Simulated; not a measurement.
GeS₂, first-principles data

GeS$_{2}$:
```xyz
6
Lattice="-2.9030 2.9030 4.5461 2.9030 -2.9030 4.5461 2.9030 2.9030 -4.5461" Properties=species:S:1:pos:R:3 pbc="T T T"
Ge     0.0000     0.0000     0.0000
Ge     0.0000     2.9030     2.2730
S      1.4515     1.6076     3.4096
S      1.6076    -1.4515     5.6826
S      1.4515     1.2954    -1.1365
S      1.2954     4.3544     1.1365
```

Space group I-42d (No. 122); conventional cell a = b = 5.8059 Å, c = 9.0922 Å, α = β = γ = 90.00°.

Method: DFT-PBE with PAW potentials. Geometry: relaxed at this level of theory. Other levels are named where they apply.

### Cell and energy

- Volume per atom: 25.54 Å³
- Density: 2.96 g/cm³
- Formation energy from the elements (no fitted shifts): -31 kJ/mol-atom

### Electronic structure

* **Band gap**: 2.53 eV (direct)
* **Valence-band maximum**: at Γ
* **Conduction-band minimum**: at Γ
* **Electron effective mass**: 0.45, 0.45, 0.59 mₑ (principal values)
* **Hole effective mass**: 0.38, 1.1, 1.1 mₑ (principal values)

### Mechanics

- Bulk modulus (Birch–Murnaghan fit) = 17.5 GPa
- Pressure derivative B′ = 3.8

The first step of the workflow began from a Materials Project structure, measured or hypothetical; the Crystallography Open Database files this formula in space group No. 122, but the cells were not matched. Whether it is the stable phase at ambient conditions was not checked. Symmetry was held in the PBE relaxation; its stability against distortions is not shown here. The references are the lowest solids computed at this level, not always the standard phases. Scalar-relativistic: spin–orbit coupling is off unless named, which matters more the heavier the elements.

Potentials: the later of the program's two PAW sets.
